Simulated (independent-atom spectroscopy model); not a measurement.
Model calculation of the angle-resolved photoelectron peak ratio of a uniform film on a substrate, with effective attenuation lengths from TPP-2M inelastic mean free paths (nominal band gaps) corrected for elastic scattering by the single-scattering albedo, Dirac-Hartree-Slater cross sections, magic-angle geometry in the dipole approximation. Angles are from the surface normal. Film Hf (12.65 g/cm³) on GaAs (5.32 g/cm³), photon energy 5414.7 eV, peaks Hf 3d5/2 (film) and As 2p3/2 (substrate).

Attenuation lengths: 4.72 nm for the film peak in the film, 5.10 nm for the substrate peak in the film and 6.23 nm in the substrate.

Q: The model is R = R∞·[1 − exp(−d/(L_f cos θ))]/exp(−d/(L_s cos θ)), with L_f and L_s the lengths of the film and substrate peaks in the film, and R∞ = 4.234 the ratio of the two bulk signals. How thick is the film?

| emission angle (°) | film/substrate ratio |
| --- | --- |
| 0 | 13.2 |
| 10 | 13.6 |
| 20 | 14.8 |
| 30 | 17.4 |
| 40 | 22.4 |
| 45 | 26.7 |
| 50 | 33.3 |
| 55 | 44.4 |

A: d = 7.1 nm. At normal emission 1 − exp(−d/L_f) = 0.778 and exp(−d/L_s) = 0.249, which gives R ≈ 13.2.
